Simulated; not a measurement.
ScF3:
```yaml
crystal:
  lattice:
    - [4.02039, 0.00000, 0.00000]
    - [0.00000, 4.02039, 0.00000]
    - [0.00000, 0.00000, 4.02039]
  atoms:
    - { symbol: Sc, position: [0.00000, 0.00000, 0.00000] }
    - { symbol: F, position: [0.50000, 0.00000, 0.00000] }
    - { symbol: F, position: [0.00000, 0.50000, 0.00000] }
    - { symbol: F, position: [0.00000, 0.00000, 0.50000] }
```

A property workflow with DFT-PBEsol with PAW potentials, all on one shared machine, so costs are rough. They are CPU times relative to one bare SCF run on the 7×7×7 mesh. The meshes don't explain their spread: the dearest step, HSE06, ran on the coarsest mesh.

| step | k-mesh, cutoff | relative cost |
|---|---|---|
| first relaxation (coarse mesh) | 6×6×6, 420 eV | 5 |
| final relaxation | 7×7×7, 420 eV | 7 |
| SCF, bands and DOS | 7×7×7, 420 eV | 9 |
| effective masses | 7×7×7, 420 eV | 2 |
| optical spectrum (independent particles) | 6×6×6, 420 eV | 10 |
| HSE06 SCF and levels | 5×5×5, 420 eV | 60 |
| elastic tensor (finite strains) | 7×7×7, 420 eV | 10 |
| ε∞ and Born charges (DFPT) | 7×7×7, 420 eV | 9 |
| six volumes for the equation of state | 7×7×7, 420 eV | 6 |

What the dearer levels buy for the gap:

```
level   k-mesh, cutoff  gap (eV)  cost per irreducible k-point (with the extra band points)
------  --------------  --------  ---------------------------------------------------------
PBEsol   7×7×7, 420 eV      6.26                                                          1
HSE06    5×5×5, 420 eV      8.84                                                        100
```

Two routes to the bulk modulus. The equation of state gives 96.4 GPa at cost 6; the elastic tensor gives K_Reuss = 96.5 GPa at cost 10, with the shear constants besides. The costs lie within a factor of two. The moduli differ by 0.1 %.

Two routes to ε∞ (mean of the diagonal, meshes as listed). Independent particles give 2.32 at cost 10; DFPT with local fields gives 2.25 at cost 9 (that run also yields Born charges).

Space group Pm-3m (ReO3 type). The workflow started from an entry of the Crystallography Open Database (COD, 300 K), which files this formula under 4 space groups. Whether it is the stable phase at ambient conditions was not checked. The PBEsol relaxation kept the symmetry of its start; whether a distortion lowers the energy is not shown. No spin polarisation was allowed.

Potentials: the later of the program's two PAW sets.
